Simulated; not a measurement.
EuO:
```
CELL_PARAMETERS angstrom
      0.00000     2.52371     2.52371
      2.52371     0.00000     2.52371
      2.52371     2.52371     0.00000
ATOMIC_POSITIONS crystal
  Eu 0.00000 0.00000 0.00000
  O  0.50000 0.50000 0.50000
```
The run is spin-polarised; directions of the spins, atom by atom: ↑ 0.

Relaxed with r²SCAN.

Problem. Give the Bader charges and basin volumes of the independent atoms, plane-wave PAW r²SCAN.

Solution. 

```json
[
 {"atom": "Eu1", "Bader charge (e)": "+1.47", "Bader volume (Å³)": "17.9"},
 {"atom": "O2", "Bader charge (e)": "-1.47", "Bader volume (Å³)": "14.2"}
]
```

Space group Fm-3m (rock salt). Symmetry was held in the r²SCAN relaxation. Spin order of the final state: ferromagnetic, chosen from 3 collinear starts compared on coarse meshes (ties went to the first, and starts can fall back to one state), not a proven ground state. Textbook magnetic order: ferromagnetic. The 4f shell is in the valence, and the state reached may lie above the lowest one. Other orbital occupations within this spin state were not tried. No Hubbard U is applied. Spin–orbit coupling is left out wherever it is not named.

Potentials: the later of the program's two PAW sets.
